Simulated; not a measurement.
CaH₂I₂O₇: ¹⁷O NMR of the central transition

Cell: a structure deposited in the COD, ions relaxed with PBE at fixed cell.

```cif
data_CaH2I2O7
_symmetry_space_group_name_H-M 'P2_1/c'
_symmetry_Int_Tables_number 14
_cell_length_a 8.5055
_cell_length_b 10.0221
_cell_length_c 7.5052
_cell_angle_alpha 90.000
_cell_angle_beta 95.310
_cell_angle_gamma 90.000
loop_
_atom_site_label
_atom_site_type_symbol
_atom_site_symmetry_multiplicity
_atom_site_Wyckoff_symbol
_atom_site_fract_x
_atom_site_fract_y
_atom_site_fract_z
Ca Ca 4 e 0.7866 0.5085 0.3368
H5 H 4 e 0.6246 0.4977 0.6723
H9 H 4 e 0.7824 0.5804 0.7197
I13 I 4 e 0.9740 0.1874 0.4562
I17 I 4 e 0.4860 0.6853 0.0533
O21 O 4 e 0.9778 0.3585 0.5466
O25 O 4 e 0.1743 0.1727 0.3935
O29 O 4 e 0.9977 0.0952 0.6705
O33 O 4 e 0.6532 0.3117 0.3855
O37 O 4 e 0.6625 0.4404 0.0228
O41 O 4 e 0.5360 0.6214 0.2821
O45 O 4 e 0.6942 0.5665 0.6274
```

One atom of each set is listed.

Level of theory: DFT, r2SCAN, plane waves and PAW, scalar-relativistic, 500 eV cutoff, Γ-centred 3×2×3 k-points, Fermi–Dirac smearing 0.02 eV.

¹⁷O has I = 5/2 and Q = -25.58 mb (Pyykkö 2018); at 35.2 T its Larmor frequency is ν₀ = 203.3 MHz. Only the quadrupole interaction is simulated: positions count from each site's isotropic chemical shift, and J coupling is left out, as are shift anisotropy and dipolar coupling, which fast spinning averages.

Task: What does the ¹⁷O spectrum (fast magic-angle spinning) show for each site?

Result: 

| site | first shell | C_Q (MHz) | η | P_Q (MHz) | δ_QIS (ppm) | breadth (kHz) |
| --- | --- | --- | --- | --- | --- | --- |
| O21 | 1 I at 1.84 Å; also 2 Ca at 2.50–2.63 Å | -9.35 | 0.04 | 9.35 | -12.7 | 5.60 |
| O25 | 1 I at 1.82 Å; also 1 Ca at 2.43 Å | -9.41 | 0.07 | 9.42 | -12.9 | 5.73 |
| O29 | 1 I at 1.85 Å; also 1 H at 1.98 Å, 1 Ca at 2.51 Å | -9.00 | 0.18 | 9.05 | -11.9 | 5.43 |
| O33 | 1 I at 1.82 Å; also 1 Ca at 2.32 Å | -9.17 | 0.11 | 9.19 | -12.3 | 5.53 |
| O37 | 1 I at 1.84 Å; also 1 Ca at 2.58 Å | -8.93 | 0.13 | 8.96 | -11.7 | 5.26 |
| O41 | 1 I at 1.84 Å; also 1 H at 1.87 Å, 1 Ca at 2.42 Å | -8.86 | 0.07 | 8.87 | -11.4 | 5.09 |
| O45 | 2 H at 0.98–0.99 Å, angle 108°; also 1 Ca at 2.46 Å | 8.12 | 0.89 | 9.12 | -12.1 | 5.49 |

δ_QIS = −(ν_Q²/30ν₀²)[I(I+1) − 3/4](1 + η²/3) × 10⁶ ppm with ν_Q = 3|C_Q|/[2I(2I−1)]; it falls as 1/B₀² in ppm, and the breadth as 1/B₀ in kHz.

At O21, O25, O29, O33, O37 and O41 V_zz points along its bond to I (within 5°) in each case.

The largest force is 0.9 eV/Å, so the atoms aren't at the calculated equilibrium and relaxing them would move these values. Without spin–orbit coupling the gradients at and beside I can be off by some per cent, at some sites by more. The entry's hydrogen positions were far off; the other atoms hardly move on relaxation.

Time and hardware: the run behind this (48 atoms in its input) took 2.2 min of wall time on 4 threads of Arm Neoverse V1. The command was `dft run input.yaml --threads 4 --pin off --max-ram 8192MiB --backend cpu --events-out ev --progress --plain --runs-dir out`. The host was shared with other jobs. The program was a development build.
